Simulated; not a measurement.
The relaxed structure here is a generated cell of SiRu: the first start was made by placing the elements on the sites of a structure type, and the end was not matched to a known phase here, so it may be hypothetical.

A relaxed structure of SiRu. Level of theory: PBEsol (plane waves to 420 eV, PAW, scalar-relativistic).

```xyz
2
Lattice="-1.5023 1.9016 2.4392 1.5023 -1.9016 2.4392 1.5023 1.9016 -2.4392" Properties=species:S:1:pos:R:3 pbc="T T T"
Ru     0.0000     0.0000     0.0000
Si     0.0000     0.0000     2.4392
```

Task: Find the space group and the Wyckoff positions (tolerance 0.01 Å).

Result: Space group Immm (No. 71); a = 3.0047 Å, b = 3.8031 Å, c = 4.8783 Å, α = β = γ = 90.00°

| atom | site | symmetry | x | y | z |
|---|---|---|---|---|---|
| Ru | 2a | mmm | 0.0000 | 0.0000 | 0.0000 |
| Si | 2c | mmm | 0.0000 | 0.0000 | 0.5000 |

Task: Give the shortest distances between elements (the closest pairs, up to four, under 3.6 Å).

Result: Ru–Si 2.42 Å; Ru–Ru 3.00 Å; Si–Si 3.00 Å.

- Volume per atom: 13.94 Å³
- Band gap: no gap (metallic)
- Density of states at the Fermi level: about 0.64 states/eV/atom (0.05 eV Fermi–Dirac broadening, 20×20×20 k-mesh)

No spin polarisation in the result.

The run could not lose the symmetry of its start: the end is stationary, and may be a saddle point rather than a minimum.
